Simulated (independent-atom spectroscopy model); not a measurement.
Model calculation of the refractive index n = 1 − δ + i β from Henke atomic scattering factors, independent atoms; the tables cover 30 eV to 30 keV.

The intended calculation: Cu₁₀Sb₃, density 8.785 g/cm³, photon energy 1740 eV.

**Question.** This was typed. What does the program do?

```yaml
formula: Cu10Sb3
density: -8.785   # g/cm3
photon_energy: 1740   # eV
```

**Answer.** It refuses the input: density must be positive. The density has a minus sign. The sound input gives δ = 5.082e-04 and β = 1.414e-04.
